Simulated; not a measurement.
Starting cell, hypothetical SiO₂ (CdI2 type):

```
SiO2
1.0
    5.34621     0.00000     0.00000
   -1.33655     2.31498     0.00000
    0.00000     0.00000     4.81632
Si O
2 4
Direct
  0.00000   0.00000   0.00000
  0.50000   0.00000   0.00000
  0.33333   0.33333   0.18735
  0.83333   0.33333   0.18735
  0.16667   0.66667   0.81265
  0.66667   0.66667   0.81265
```

A phonon eigenvector at M = (0.5, 0.0, 0.0) is frozen into this cell: atom i moves by Q times the vector below, so Q is the largest atomic displacement, in Å. The cell is held. (q is in reciprocal vectors of the primitive cell; the cell shown is doubled to hold the pattern.)

```csv
atom,x,y,z
O3,0.797,0.460,-0.392
O4,-0.797,-0.460,0.392
O5,0.797,0.460,-0.392
O6,-0.797,-0.460,0.392
```

Atoms not listed stay in place.

These are r2SCAN (plane waves to 500 eV, PAW, scalar-relativistic) values and carry that method's errors. k mesh 7×14×7 (Γ-centred), Fermi-Dirac smearing 0.05 eV. SiO2 was placed on the CdI2 prototype; in this space group it isn't among the measured cells at hand, so it is a hypothetical phase, unless it forms under other conditions; the measured ambient cells at hand have space group No. 92 or 136 or 152 or 180. SiO2 was relaxed with its symmetry unable to fall.

At one point of the scan the forces (eV/Å) are:

```csv
atom,Fx,Fy,Fz
Si1,0.000,0.000,0.000
Si2,0.000,0.000,0.000
O3,1.388,0.801,-0.595
O4,-1.453,-0.839,0.807
O5,1.453,0.839,-0.807
O6,-1.388,-0.801,0.595
```

### Question
Which point is it?
(A) Q = -0.100 Å
(B) Q = -0.050 Å
(C) Q = -0.067 Å
(D) Q = -0.033 Å

### Answer
B, Q = -0.050 Å

(A displaced cell: forces are minus the slopes of the energy, force constants its curvatures, and phonons follow from these.)
